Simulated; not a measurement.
Input file for the program:

Input:
```yaml
crystal:
  lattice:
    - [2.6520002069, 1.5311330333, 4.8646213296]
    - [-2.6520002069, 1.5311330333, 4.8646213296]
    - [0.0, -3.0622660667, 4.8646213296]
  atoms:
    - { symbol: In, position: [0.5, 0.5, 0.5] }
    - { symbol: In, position: [0.0, 0.0, 0.0] }
    - { symbol: F, position: [0.3821007923, 0.75, 0.1178992077] }
    - { symbol: F, position: [0.6178992077, 0.25, 0.8821007923] }
    - { symbol: F, position: [0.1178992077, 0.3821007923, 0.75] }
    - { symbol: F, position: [0.8821007923, 0.6178992077, 0.25] }
    - { symbol: F, position: [0.75, 0.1178992077, 0.3821007923] }
    - { symbol: F, position: [0.25, 0.8821007923, 0.6178992077] }
kpoints:
  mp_grid: { grid: [6, 6, 6] }
  band_path:
    path:
      - [[0.0, 0.0, 0.0], [0.5, 0.5, 0.5], [0.767288855, 0.232711145, 0.5]]  # Γ-T-H_2
      - [[0.5, -0.232711145, 0.232711145], [0.5, 0.0, 0.0], [0.0, 0.0, 0.0], [0.3663555725, -0.3663555725, 0.0]]  # H_0-L-Γ-S_0
      - [[0.6336444275, 0.0, 0.3663555725], [0.5, 0.0, 0.5], [0.0, 0.0, 0.0]]  # S_2-F-Γ
      - [VBM, CBM]
    npoints: 16
hamiltonian:
  xc: r2scan
  pseudopotentials: { kind: paw }
scf:
  n_extra_bands: 16
  convergence: { dr2_threshold: 0.0000000001 }
  occupations: { method: fixed }
checkpoint: { write: static.run }
output:
  forces: true
  stress: true
  eigenvalues: true
  cutoff_correction: 700 eV
  dos:
    e_range: [-15.0, 12.0]
    de: 0.05
    nscf_kmesh: { grid: [10, 10, 10] }
    projected: { site_lists: { cell: [F, In] } }
```

Output (shortened):

```
Pseudopotential: In, paw, valence charge 13
Pseudopotential: F, paw, valence charge 7
Functional definition: r2SCAN
Crystal: 8 atoms, lattice volume = 118.519 Å³
Basis set: ecut = 500 eV, 2993 PW (Γ), exchange–correlation on 180×180×180 points (64 copies of the dense FFT grid, shifted against one another)
Bands: 50, of which v1, the nominal top of the filled ones, is band 34 counted from 1 (33 counted from 0)
Symmetry: 12 space group operations
Space group: R-3c (ITA 167), of the structure as read, at distance tolerance 4.9e-5 Å
k-points: 32 of 216
SCF iter   1: F=—  HF=-16087.127455 eV  |F-HF|=—  |Δ(HF+E_count)|=         —  Δρ=1.15e-2  dr2=1.16e-1  dr2_τ=2.03e-1  ethr=1.77e-3  ⟨swp⟩=5.0  Hψ=5423  notcnv=0  defer=448
preconditioner: auto → Resta (q_TF=auto, 2.487 Å⁻¹)
SCF iter   2: F=—  HF=-16087.207843 eV  |F-HF|=—  |Δ(HF+E_count)|=   8.04e-2  Δρ=5.28e-3  dr2=1.39e-2  dr2_τ=2.48e-3  ethr=1.70e-4  ⟨swp⟩=2.1  Hψ=3032  notcnv=0  defer=448
SCF iter   3: F=—  HF=-16087.207599 eV  |F-HF|=—  |Δ(HF+E_count)|=   2.43e-4  Δρ=1.73e-3  dr2=2.57e-3  dr2_τ=2.61e-4  ethr=2.05e-5  ⟨swp⟩=2.0  Hψ=1342  notcnv=0  defer=448
SCF iter   4: F=—  HF=-16087.207138 eV  |F-HF|=—  |Δ(HF+E_count)|=   4.61e-4  Δρ=3.06e-4  dr2=5.26e-5  dr2_τ=9.07e-6  ethr=3.77e-6  ⟨swp⟩=2.2  Hψ=1960  notcnv=0  defer=448
SCF iter   5: F=—  HF=-16087.207150 eV  |F-HF|=—  |Δ(HF+E_count)|=   1.11e-5  Δρ=5.50e-5  dr2=2.56e-6  dr2_τ=4.59e-7  ethr=7.74e-8  ⟨swp⟩=2.0  Hψ=1849  notcnv=0  defer=437
SCF iter   6: F=—  HF=-16087.207293 eV  |F-HF|=—  |Δ(HF+E_count)|=   1.44e-4  Δρ=7.42e-6  dr2=5.81e-8  dr2_τ=6.31e-9  ethr=3.77e-9  ⟨swp⟩=2.5  Hψ=2120  notcnv=0  defer=323
SCF iter   7: F=—  HF=-16087.207293 eV  |F-HF|=—  |Δ(HF+E_count)|=   4.93e-8  Δρ=1.67e-6  dr2=3.24e-9  dr2_τ=1.87e-10  ethr=8.54e-11  ⟨swp⟩=2.0  Hψ=2259  notcnv=0  defer=323
SCF iter   8: F=—  HF=-16087.207293 eV  |F-HF|=—  |Δ(HF+E_count)|=   2.44e-9  Δρ=3.77e-7  dr2=1.67e-10  dr2_τ=9.72e-12  ethr=4.76e-12  ⟨swp⟩=2.1  Hψ=2327  notcnv=0  defer=323
SCF iter   9: F=-16087.207293 eV  HF=-16087.207293 eV  |F-HF|=7.28e-12  |Δ(HF+E_count)|=  1.55e-10  Δρ=3.57e-8  dr2=1.10e-12  dr2_τ=7.32e-14  ethr=1.00e-12  ⟨swp⟩=13.3  Hψ=9506  notcnv=0
SCF 1 converged in 9 iterations: F = -16087.207293 eV  dr2 = 1.10e-12
NSCF: frozen V_eff on 32 k-points
NSCF: frozen V_eff on 32 k-points
NSCF: frozen V_eff on 32 k-points
NSCF: frozen V_eff on 17 k-points
NSCF: frozen V_eff on 10 k-points
NSCF: frozen V_eff on 8 k-points
NSCF: frozen V_eff on 8 k-points
NSCF: frozen V_eff on 3 k-points
NSCF: frozen V_eff on 132 k-points
NSCF: frozen V_eff on 116 k-points
SCF converged after 9 iterations
Free energy (F): -16087.207293 eV
Harris-Foulkes:  -16087.207293 eV  (|F-HF|=7.28e-12)
Internal energy: -16087.207293 eV  (E = F + TS)
E sigma→0 (E₀):  -16087.207293 eV
Estimated correction to a cutoff of 700 eV: -0.041717 eV
Fermi energy:    0.689199 eV
--- Per-component energies (eV) ---
  E_band       = -460.888644
  E_kinetic    = 1738.070929
  E_local      = -6510.125897  (includes V_loc(G=0)·N_el)
  E_nonlocal   = 1185.857152
  E_hartree    = 2515.383454
  E_xc         = -869.078308
  E_vxc        = -899.186031  (∫ρ·V_xc dr)
  E_paw        = -9606.956142  (= ΣΔE_a)
  E_vpaw       = -1071.416775  (= ΣTr[D̂ρ^β])
  E_aug_tail   = 0.006154  (compensation charges beyond the density's cutoff)
  E_vtau       = 65.138925  (kinetic-family band-sum trace: ∫τ·v_τ [+ j·A + Jᵃ·Aᵃ] dr)
  E_ewald      = -4542.107377
  E_core_change = 1.742743  (= ΣΔE_core)
  E_smearing   =  0.000000  (= −TS)
  E_closure    =  0.000000  (closes the sum)
  Σ components = -16087.207293   (vs F -16087.207293, Δ=0.00e0)
  [band-id]    e_kinetic+e_local+e_nonlocal+2·e_hartree+e_vxc+e_vpaw+e_augmentation_tail+e_vtau = -460.888636   (vs E_band -460.888644, Δ=8.47e-6)
--- Forces (eV/Å), atoms counted from 1 ---
  atom   1  In     0.00000000     0.00000000     0.00000000
  atom   2  In     0.00000000     0.00000000     0.00000000
  atom   3  F      0.00046978     0.00081368     0.00000000
  atom   4  F     -0.00046978    -0.00081368     0.00000000
  atom   5  F     -0.00093955     0.00000000     0.00000000
  atom   6  F      0.00093955     0.00000000     0.00000000
  atom   7  F      0.00046978    -0.00081368     0.00000000
  atom   8  F     -0.00046978     0.00081368     0.00000000
  max |Σ_I F_I| component: 2.60e-18 eV/Å
--- Stress (GPa, compression-positive) ---
       -0.013329       0.000000       0.000000
        0.000000      -0.013329       0.000000
        0.000000       0.000000      -0.010357
  P = ⅓ Tr σ = -0.0123 GPa (-0.123 kbar)
--- Band table (eV; the first three rows and the last of 32) ---
  k-point 0: bands = ["-20.7340", "-20.3327", "-20.3327", "-20.2187", "-20.1581", "-20.1581", "-10.4380", "-10.4380", "-9.9513", "-9.9513", "-9.9275", "-9.7894", "-9.7881", "-9.7881", "-9.2504", "-9.2504", "-4.2587", "-2.2868", "-2.2868", "-2.0124", …
  k-point 1: bands = ["-20.6961", "-20.3267", "-20.3245", "-20.2282", "-20.1919", "-20.1728", "-10.3696", "-10.3691", "-9.9404", "-9.9395", "-9.9170", "-9.7987", "-9.7979", "-9.7973", "-9.3471", "-9.3442", "-4.1601", "-2.4528", "-2.1051", "-1.9259", …
  k-point 2: bands = ["-20.5925", "-20.3293", "-20.3024", "-20.2784", "-20.2389", "-20.2100", "-10.1764", "-10.1761", "-9.9103", "-9.9079", "-9.8893", "-9.8281", "-9.8253", "-9.8201", "-9.5929", "-9.5870", "-3.8681", "-2.8938", "-1.6530", "-1.6267", …
  k-point 31: bands = ["-20.4839", "-20.4839", "-20.2475", "-20.2475", "-20.2475", "-20.2475", "-9.9027", "-9.9027", "-9.9027", "-9.9027", "-9.8634", "-9.8634", "-9.8634", "-9.8634", "-9.8566", "-9.8566", "-3.2477", "-3.2477", "-1.1188", "-1.1188", "-1.1188", …
```

Cost: roughly 2 core-minutes on shared cores.

The first step of the workflow began from a Materials Project structure, measured or hypothetical; the Crystallography Open Database files this formula in space group No. 167, but the cells were not matched. Its standing as an ambient phase is unchecked. Symmetry was held in the r²SCAN relaxation; its stability against distortions is not shown here. Scalar-relativistic: spin–orbit coupling is off unless named, which matters more the heavier the elements.

Potentials: the later of the program's two PAW sets.

The program is a plane-wave DFT code.
